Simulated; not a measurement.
SmSI in space group R-3m (No. 166; I on 6c, S on 6c, Sm on 6c), the unnamed program at the r²SCAN+D4 level (PAW). The conduction-band minimum lies at L, with 3 equivalent valleys. Second derivatives d²E/dk² of the lowest band at one valley (eV·Å²), along Cartesian directions:

```csv
direction,d²E/dk²
[100],1.483
[010],1.260
[001],0.9281
[110],1.372
[101],1.206
[011],1.564
```

Problem. Find the principal effective masses, the density-of-states mass and the conductivity mass.

Solution. Off-diagonal terms follow from H_xy = H[110] − (H_xx + H_yy)/2, and m*/mₑ = 7.620 eV·Å² over each eigenvalue: 4.8, 5.1, 13. One valley's DOS mass (m₁m₂m₃)^(1/3) = 6.8, conductivity mass 3/(Σ 1/mᵢ) = 6.2 mₑ.

Problem. What effective density of states Nc follows at 300 K for parabolic valleys?

Solution. Nc = 2.509e19 × 3 × (6.8)^(3/2) / 2 (one spin channel) ≈ 6.7e20 cm⁻³.

The workflow started from an entry of the Crystallography Open Database (COD). Whether it is the stable phase at ambient conditions was not checked. Symmetry was held in the r²SCAN+D4 relaxation; its stability against distortions is not shown here. The final state is ferromagnetic, the only order run, not a proven ground state. Caveat: open 4f shells can settle in a state that is not the lowest. Other orbital occupations within this spin state were not tried. No Hubbard U is applied. Point labels and valley counts follow the cell and symmetry of the run. Spin–orbit coupling is left out wherever it is not named.

Potentials: the later of the program's two PAW sets.

Edges and masses are those of Kohn–Sham bands, whose gap is no quasiparticle gap.
